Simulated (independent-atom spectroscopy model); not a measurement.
Model calculation of the specular X-ray reflectivity by Parratt recursion with Névot-Croce roughness and Henke factors; no beam divergence or background; θ is the grazing angle of incidence, not 2θ. Photon energy 10000 eV (λ = 1.2398 Å).

Problem. A film of BaTiO₃ lies on InP (density 4.81 g/cm³, roughness 0.12 nm). What thickness, density and surface roughness give this curve?

```
θ (°)  log₁₀ R
 0.07    -0.02
 0.09    -0.02
 0.11    -0.03
 0.13    -0.04
 0.15    -0.05
 0.17    -0.06
 0.19    -0.07
 0.21    -0.09
 0.23    -0.13
 0.25    -0.22
 0.27    -0.59
 0.29    -0.81
 0.31    -1.13
 0.33    -1.28
 0.35    -1.36
 0.37    -1.63
 0.39    -1.72
 0.41    -1.73
 0.43    -1.91
 0.45    -2.10
 0.47    -2.08
 0.49    -2.11
 0.51    -2.30
 0.53    -2.44
 0.55    -2.39
 0.57    -2.41
 0.59    -2.58
 0.61    -2.72
 0.63    -2.67
 0.65    -2.66
 0.67    -2.81
 0.69    -2.96
 0.71    -2.93
 0.73    -2.88
 0.75    -2.99
 0.77    -3.16
 0.79    -3.17
 0.81    -3.09
 0.83    -3.14
 0.85    -3.32
 0.87    -3.39
 0.89    -3.31
 0.91    -3.30
 0.93    -3.43
 0.95    -3.57
 0.97    -3.52
 0.99    -3.45
 1.01    -3.53
 1.03    -3.70
 1.05    -3.73
```

Solution. The curve was made with thickness 38.9 nm, density 5.55 g/cm³ and roughness 0.17 nm. In a fit the fringe spacing fixes the thickness, the fringe contrast, and the critical angle where the film's is the higher one, the density, and the decay at high angle the roughness. Three successive clear minima on this grid, from 0.79° to 0.95°, give λ/(2Δsin θ) ≈ 44 nm without a refraction correction.
